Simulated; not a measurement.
# Is this SnAs₂ stable against decomposition?

Level of theory: DFT PBE, scalar-relativistic, plane waves, PAW. Settings: cutoff 420 eV, Γ-centred meshes spaced at most about 0.3 Å⁻¹, and about 0.25 Å⁻¹ or finer for metals (2π included), Gaussian smearing. No spin polarisation.

Energies over the elements count from the elements' standard structures at the same level, with no fitted energy shifts. The references include grey tin.

These are static total energies at zero pressure. In Sn4As3 R-3m an odd number of electrons in the primitive cell allows no gap without spin; a larger cell or a magnetic state could open one. The reference form of As is held partly by dispersion forces, which this level lacks.

The competitors are the elements and 4 reference phases of this chemical system (from databases or known types: Sn3As, Sn3As4, Sn4As3, SnAs), relaxed at the same level; other known phases may be missing.

The candidate was reached from: random cell.

```xyz
3
Lattice="4.6692 0.0000 0.0000 -2.3346 4.0436 0.0000 0.0000 0.0000 3.6882" Properties=species:S:1:pos:R:3 pbc="T T T"
Sn    0.0000    0.0000    1.8441
As    0.0000    2.6958    0.0000
As    2.3346    1.3479    0.0000
```

Task: Is it stable, and against what?

Result: Not stable. Its formation energy is 0.269 eV/atom. The lowest competing mixture at this composition is this:

```json
{"phase": "As", "space group": "-", "source": "element", "share of atoms": "0.4167", "ΔE_f (eV/atom)": "-0.0010"}
{"phase": "Sn4As3", "space group": "R-3m (No. 166)", "source": "COD", "share of atoms": "0.5833", "ΔE_f (eV/atom)": "-0.074"}
```

The lowest database cell of As (-0.0010) lies slightly below the reference, hence the non-zero entry.

The mixture lies at -0.044 eV/atom, and the candidate lies 0.31 eV/atom above it. The candidate matches no cell in the subsets of the Crystallography Open Database and the Materials Project at hand. The margin is far too high for a likely synthesis.
